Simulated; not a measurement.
Here is the system:

CsHgF3:
```cif
data_CsF3Hg
_chemical_formula_sum 'Cs1 Hg1 F3'
_space_group_name_H-M_alt 'P 1'
_space_group_IT_number 1
_cell_length_a 4.57144
_cell_length_b 4.57144
_cell_length_c 4.57144
_cell_angle_alpha 90.000
_cell_angle_beta 90.000
_cell_angle_gamma 90.000
loop_
_space_group_symop_operation_xyz
  'x, y, z'
loop_
_atom_site_label
_atom_site_type_symbol
_atom_site_fract_x
_atom_site_fract_y
_atom_site_fract_z
_atom_site_occupancy
Cs1 Cs 0.00000 0.00000 0.00000 1
Hg1 Hg 0.50000 0.50000 0.50000 1
F1 F 0.00000 0.50000 0.50000 1
F2 F 0.50000 0.00000 0.50000 1
F3 F 0.50000 0.50000 0.00000 1
```

This is the PBEsol-relaxed structure.

Problem. All from the unnamed program at the PBEsol level (PAW), unless another level is named. Give the electronic dielectric constant ε∞ (DFPT).

Solution. 3.33.

Problem. Next, the Born charges (a third of the trace)?

Solution. Cs +1.34, Hg +2.72, F -1.35 e.

Problem. Next, the Bader charges?

Solution. Cs +0.91, Hg +1.23, F -0.71 e.

Space group Pm-3m (cubic perovskite). The first step of the workflow began from a Materials Project structure, measured or hypothetical; the Crystallography Open Database files this formula in space group No. 221, but the cells were not matched. Whether it is the stable phase at ambient conditions was not checked. Symmetry was held in the PBEsol relaxation; whether a distortion lowers the energy is not shown. Scalar-relativistic: spin–orbit coupling is off unless named, which matters more the heavier the elements.

Potentials: the later of the program's two PAW sets.
